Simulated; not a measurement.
# LuWClO4 — quadrupolar parameters

The cell is a computed structure from the Materials Project (it need not be an observed phase), taken as it stands.

```cif
data_LuWClO4
_symmetry_space_group_name_H-M 'P-1'
_symmetry_Int_Tables_number 2
_cell_length_a 5.9863
_cell_length_b 6.5353
_cell_length_c 6.9597
_cell_angle_alpha 73.443
_cell_angle_beta 77.167
_cell_angle_gamma 70.707
loop_
_atom_site_label
_atom_site_type_symbol
_atom_site_symmetry_multiplicity
_atom_site_Wyckoff_symbol
_atom_site_fract_x
_atom_site_fract_y
_atom_site_fract_z
Lu Lu 2 i 0.2414 0.2020 0.8675
W W 2 i 0.3781 0.3562 0.2652
Cl Cl 2 i 0.0041 0.0272 0.2242
O7 O 2 i 0.3478 0.2556 0.5350
O9 O 2 i 0.4233 0.4694 0.8087
O11 O 2 i 0.9114 0.4798 0.8073
O13 O 2 i 0.4774 0.1244 0.1323
```

One atom of each set is listed.

Level of theory: DFT, r2SCAN, plane waves and PAW, scalar-relativistic, 500 eV cutoff, Γ-centred 4×4×3 k-points, Fermi–Dirac smearing 0.02 eV.

Conventions: |V_zz| ≥ |V_yy| ≥ |V_xx|, η = (V_xx − V_yy)/V_zz, C_Q = eQV_zz/h.

175Lu: I = 7/2, Q = 3490 mb; ³⁷Cl: I = 3/2, Q = -63.93 mb; ¹⁷O: I = 5/2, Q = -25.58 mb. Nuclear quadrupole moments: year-2017 set (Pyykkö).

Q: Which values are expected at the nuclei?

A: 

```
site  atoms                                                     first shell  V_zz (10²¹ V/m²)     η  C_Q (MHz)
  Lu      2                         5 O at 2.22–2.41 Å, 2 Cl at 2.69–2.72 Å            -10.54  0.66       -889
   W      2                          4 O at 1.79–1.86 Å; also 1 O at 3.02 Å              9.97  0.48          –
  Cl      2                                 2 Lu at 2.69–2.72 Å, angle 106°              4.82  0.61      -7.44
  O7      2                       1 W at 1.79 Å, 1 Lu at 2.22 Å, angle 167°              2.91  0.47      -1.80
  O9      2                       1 W at 1.81 Å, 1 Lu at 2.25 Å, angle 168°              3.18  0.48      -1.96
 O11      2  1 W at 1.81 Å, 1 Lu at 2.22 Å, angle 163°; also 1 Lu at 3.28 Å              3.20  0.79      -1.98
 O13      2                              1 W at 1.86 Å, 2 Lu at 2.24–2.41 Å              4.05  0.80      -2.51
```

At O7 and O9 V_zz points along the shorter of its two bonds, to W (within 3°) in each case. At Cl V_zz runs parallel to the line that joins its two neighbours (within 4°).

W has no stable isotope with a ground-state quadrupole moment in the table, so no C_Q is given.

At this cell the r2SCAN pressure is -6 GPa, so with r2SCAN the cell would shrink if it were relaxed. The entry's cell may itself be off. The largest force is 1.7 eV/Å, so the atoms aren't at the calculated equilibrium and relaxing them would move these values. Without spin–orbit coupling the gradients at and beside Lu and W can be off by some per cent, at some sites by more.

The run took 1.7 min of wall time (1.7 min of CPU time) and 1.2 GiB at its peak, on 1 thread of Arm Neoverse V2 (aarch64; 8 cores open to the job, memory cap 2.5 GiB, no GPU), a shared host with a load of 0.2 a core.
